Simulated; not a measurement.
# RbLuS₂, vacancy hop by nudged elastic band

Launch command:

```bash
dft run input.yaml --threads 4 --pin off --max-ram 8192MiB --backend cpu --events-out ev --progress --plain --runs-dir out
```

input.yaml:

```yaml
crystal:
  lattice:
    - [4.0133063, 6.95125041, -1.5e-07]
    - [-4.0133063, 6.95125041, -1.5e-07]
    - [0.0, -2.3170833, 7.65522705]
  atoms:
    - { symbol: Lu, position: [0.2508234, 0.24744775, 0.50096739] }
    - { symbol: S, position: [0.11396106, 0.11960069, 0.69394262] }
    - { symbol: S, position: [0.38297876, 0.38490674, 0.31467092] }
    - { symbol: Rb, position: [-0.00390553, 0.00074921, -0.00347111] }
    - { symbol: Lu, position: [0.25052445, 0.75008639, 0.49427917] }
    - { symbol: S, position: [0.11401736, 0.6180615, 0.69010429] }
    - { symbol: S, position: [0.3834421, 0.88243768, 0.30690937] }
    - { symbol: Rb, position: [-0.00126259, 0.49909897, 0.00227139] }
    - { symbol: Lu, position: [0.75128492, 0.24654636, 0.49848049] }
    - { symbol: S, position: [0.61200642, 0.11604333, 0.6917577] }
    - { symbol: S, position: [0.88470862, 0.38553582, 0.30906968] }
    - { symbol: Rb, position: [0.49472134, 0.00409035, 0.00386964] }
    - { symbol: Lu, position: [0.74991582, 0.74803483, 0.49802062] }
    - { symbol: S, position: [0.61146399, 0.61532949, 0.6890704] }
    - { symbol: S, position: [0.88493379, 0.88649263, 0.30790472] }
kpoints:
  mp_grid: { grid: [2, 2, 2] }
magnetization:
  spin_polarized: false
scf:
  occupations: { method: gaussian, width: 0.1 }
hamiltonian:
  pseudopotentials: { kind: paw }
  xc: pbe
basis:
  ecutwfc: 420
neb:
  images: 3
  relax_end_points: true
  climbing: true
  f_tol: 0.05
  max_iterations: 40
  order_check: false
  final_atoms:
    - { symbol: Lu, position: [0.2508234, 0.24744775, 0.50096739] }
    - { symbol: S, position: [0.11396106, 0.11960069, 0.69394262] }
    - { symbol: S, position: [0.38297876, 0.38490674, 0.31467092] }
    - { symbol: Rb, position: [-0.00390553, 0.00074921, -0.00347111] }
    - { symbol: Lu, position: [0.25052445, 0.75008639, 0.49427917] }
    - { symbol: S, position: [0.11401736, 0.6180615, 0.69010429] }
    - { symbol: S, position: [0.3834421, 0.88243768, 0.30690937] }
    - { symbol: Rb, position: [-0.50032023, 0.49897405, 0.00040679] }
    - { symbol: Lu, position: [0.75128492, 0.24654636, 0.49848049] }
    - { symbol: S, position: [0.61200642, 0.11604333, 0.6917577] }
    - { symbol: S, position: [0.88470862, 0.38553582, 0.30906968] }
    - { symbol: Rb, position: [0.49472134, 0.00409035, 0.00386964] }
    - { symbol: Lu, position: [0.74991582, 0.74803483, 0.49802062] }
    - { symbol: S, position: [0.61146399, 0.61532949, 0.6890704] }
    - { symbol: S, position: [0.88493379, 0.88649263, 0.30790472] }
```

Origin of the cell: a database entry, scaled a little.

The cell is 2×2×1 cells of RbLuS2 with one Rb taken out; atom 8 (Rb) hops into the empty site, 4.00 Å away before the end points are relaxed. All atoms were shaken by about 0.02 Å first.

Output (shortened):

```
SCF iter   1: F=—  HF=-75974.406844 eV  Δρ=2.34e-3  dr2=2.85e-2
SCF iter   2: F=—  HF=-75974.400588 eV  Δρ=1.12e-3  dr2=8.17e-3  defer=2
SCF iter   3: F=—  HF=-75974.398209 eV  Δρ=5.24e-4  dr2=1.62e-3  defer=2
[… 3 lines left out …]
SCF iter   7: F=—  HF=-75974.397778 eV  Δρ=1.35e-5  dr2=1.85e-6  defer=2
SCF iter   8: F=—  HF=-75974.397777 eV  Δρ=6.88e-6  dr2=3.40e-7  defer=2
SCF iter   9: F=-75974.397777 eV  HF=-75974.397777 eV  Δρ=2.37e-6  dr2=6.58e-8
NEB iter   1: max|band force component| = 1.786e0 eV/Å  barrier→ = 1.3416 eV  barrier← = 1.3416 eV  Δτ_max = 0.2000 Å  (54 SCF iters)
NEB iter   2: max|band force component| = 3.318e-1 eV/Å  barrier→ = 0.8117 eV  barrier← = 0.8117 eV  CI = image 2  Δτ_max = 0.0692 Å  (44 SCF iters)
NEB iter   3: max|band force component| = 1.271e-1 eV/Å  barrier→ = 0.7265 eV  barrier← = 0.7265 eV  CI = image 2  Δτ_max = 0.0655 Å  (36 SCF iters)
NEB iter   4: max|band force component| = 6.155e-2 eV/Å  barrier→ = 0.7114 eV  barrier← = 0.7114 eV  CI = image 2  Δτ_max = 0.0313 Å  (29 SCF iters)
NEB iter   5: max|band force component| = 1.743e-2 eV/Å  barrier→ = 0.7083 eV  barrier← = 0.7083 eV  CI = image 2  Δτ_max = 0.0000 Å  (26 SCF iters)
--- NEB band (5 images, 5 band iterations, 189 SCF iterations, 63 more in tests of the images' electronic states and relaxations of end points) ---
  forward barrier  = 0.708296 eV
  backward barrier = 0.708295 eV
  lagrangian_above_aufbau_ev (what the smearing adds, to first order; not taken off the barriers): saddle image -0.030736 eV, end points -0.009680 and -0.009681 eV
  climbing image's point = of an order that was not read
  energies are F+E_penalty+E_count in eV, relative to image 0
  image     s (Å)  Δ vs image 0  max|band force component| (eV/Å)
      0    0.0000      0.000000                                 —
      1    1.0346      0.337445                          1.063e-2
  *   2    2.0692      0.708296                          1.743e-2
      3    3.1036      0.337554                          1.063e-2
      4    4.1380      0.000001                                 —
```

The converged band:

| image | path over all atoms (Å) | ΔF (eV) | Rb x | y | z (Å) |
| --- | --- | --- | --- | --- | --- |
| 0 | 0.00 | 0.000 | -2.01 | 3.47 | 0.00 |
| 1 | 1.03 | 0.337 | -2.49 | 2.63 | -0.01 |
| 2 | 2.07 | 0.708 | -3.02 | 1.73 | 0.00 |
| 3 | 3.10 | 0.338 | -3.54 | 0.83 | 0.01 |
| 4 | 4.14 | 0.000 | -4.02 | -0.01 | 0.00 |

Relaxed start, forces in eV/Å:

```xyz
15
Lattice="4.013 6.951 0.000 -4.013 6.951 0.000 0.000 -2.317 7.655" Properties=species:S:1:pos:R:3:forces:R:3 pbc="T T T" image=0
Lu   -0.007    2.323    3.857   -0.001    0.001    0.001
S    -0.007   -0.019    5.267    0.000    0.000    0.001
S    -0.007    4.613    2.411    0.000    0.001    0.000
Rb   -0.006   -0.007   -0.001    0.000    0.000    0.001
Lu   -1.993    5.786    3.826    0.003   -0.001    0.001
S    -2.038    3.467    5.245    0.001    0.001    0.000
S    -2.038    8.104    2.408    0.001    0.001    0.000
Rb   -2.014    3.468   -0.001    0.000    0.000    0.000
Lu    1.980    5.786    3.827   -0.003    0.000    0.000
S     2.025    3.467    5.245    0.000    0.000    0.000
S     2.025    8.104    2.408   -0.001    0.000    0.001
Rb    2.000    3.469   -0.001    0.000    0.000   -0.001
Lu   -0.007    9.248    3.796    0.001   -0.002   -0.002
S    -0.007    6.958    5.242    0.000   -0.001    0.000
S    -0.007   11.590    2.386    0.000   -0.001   -0.002
```

Highest image (2), forces in eV/Å:

```xyz
15
Lattice="4.013 6.951 0.000 -4.013 6.951 0.000 0.000 -2.317 7.655" Properties=species:S:1:pos:R:3:forces:R:3 pbc="T T T" image=2
Lu    0.039    2.342    3.921    0.015    0.012   -0.004
S    -0.028   -0.077    5.267   -0.001    0.001   -0.011
S    -0.022    4.593    2.424   -0.002    0.002    0.001
Rb    0.301   -0.142    0.012    0.004   -0.006    0.000
Lu   -2.059    5.754    3.731   -0.015   -0.012    0.004
S    -1.998    3.504    5.228    0.002   -0.002   -0.001
S    -1.992    8.174    2.385    0.001   -0.001    0.011
Rb   -3.017    1.731   -0.002    0.000    0.000    0.000
Lu    1.986    5.728    3.803    0.007    0.003    0.002
S     2.045    3.527    5.340   -0.007   -0.002   -0.005
S     2.123    8.073    2.609   -0.017    0.002    0.000
Rb    1.693    3.604   -0.015   -0.004    0.006    0.000
Lu    0.007    9.320    3.849   -0.007   -0.003   -0.002
S    -0.129    6.974    5.043    0.017   -0.002    0.000
S    -0.051   11.521    2.312    0.007    0.002    0.005
```

Relaxed end, forces in eV/Å:

```xyz
15
Lattice="4.013 6.951 0.000 -4.013 6.951 0.000 0.000 -2.317 7.655" Properties=species:S:1:pos:R:3:forces:R:3 pbc="T T T" image=4
Lu   -0.027    2.311    3.826    0.000    0.000    0.000
S     0.018   -0.008    5.244   -0.001   -0.001   -0.001
S     0.018    4.630    2.407   -0.001   -0.001    0.000
Rb   -0.006   -0.007   -0.002    0.000    0.001    0.000
Lu   -2.013    5.773    3.796    0.001    0.000   -0.002
S    -2.013    3.483    5.241    0.000    0.000    0.001
S    -2.013    8.115    2.384    0.000   -0.001    0.001
Rb   -4.020   -0.006   -0.002    0.000    0.000    0.000
Lu    2.000    5.799    3.855   -0.001    0.000    0.004
S     2.000    3.457    5.267   -0.001    0.002   -0.001
S     2.000    8.090    2.410    0.001    0.000   -0.001
Rb    1.999    3.469   -0.002    0.001    0.000    0.000
Lu    0.014    9.262    3.826    0.000    0.000    0.000
S    -0.031    6.943    5.244    0.001   -0.001    0.000
S    -0.031   11.581    2.407    0.001    0.001    0.000
```

Barrier of this path: 0.71 eV forwards, 0.71 eV backwards, after 5 band iterations.

Caveats: no moments, though an odd count or open d shells may carry them; no spin-orbit coupling, though heavy elements are present; the k mesh is coarse if the cell is a metal; a small cell with a neutral vacancy and no spin, whose shape can make like sites unlike; the cell is held at a rescaled volume, and strain moves barriers; the hop was drawn among near neighbours and need not be the easiest path; few images and a loose tolerance, and neither the top nor the ends were tested for their order.

The run took 4 min on 4 threads of Arm Neoverse V1 (shared host), peak memory 2.1 GiB, from the program's own first density.
